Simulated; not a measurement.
Relaxed candidate structures of HfSiO4:

A. Amm2 (No. 38), oS12; a = 3.596 Å, b = 6.890 Å, c = 8.532 Å, α = 90.00°, β = 90.00°, γ = 90.00°; Hf 2b (0.500, 0.500, 0.176); O 4e (0.500, 0.197, 0.169); O 2b (0.500, 0.500, 0.941); O 2a (0.000, 0.000, 0.767); Si 2b (0.500, 0.500, 0.757)

B. I4₁/amd, origin choice 1 (No. 141), tI24; a = b = 6.5820 Å, c = 5.9714 Å, α = β = γ = 90.00°; O 16h (0.315, 0.000, 0.070); Si 4b (0.000, 0.000, 0.500); Hf 4a (0.000, 0.000, 0.000)

C. I-4 (No. 82), tI12; a = b = 5.7974 Å, c = 8.1945 Å, α = β = γ = 90.00°; close to F-43m at 0.1 Å; Hf 2d (0.500, 0.000, 0.250); O 8g (0.228, 0.001, 0.114); Si 2a (0.000, 0.000, 0.000)

Q: Rank these by energy per atom (lowest first), as r2SCAN (plane waves to 500 eV, PAW, scalar-relativistic) gives it.

A: B (reference, the lowest of the structures calculated here), C (+0.222 eV/atom), A (+0.558 eV/atom)

Q: Give each candidate's band gap.

A: No candidate is metallic. A: 3.48 eV (no spin-orbit coupling); B: 6.01 eV (no spin-orbit coupling); C: 5.35 eV (no spin-orbit coupling).

 4 generated cells of layers, chains or molecules, poorly bound without dispersion, are left out. Each run could gain symmetry but not lose that of its start, so entries can be saddle points. B has the zircon structure, that of the mineral hafnon. A and C are hypothetical cells (A drawn at random, C placed on the BPO4 structure type) that were not matched to a known phase here. Energies are at zero temperature and pressure, without zero-point motion. Each cell has its own k-point mesh; energy differences are given only to the digits this allows. No spin polarisation in the result. Gaps of cells over 8 atoms come from the SCF mesh and high-symmetry points alone.
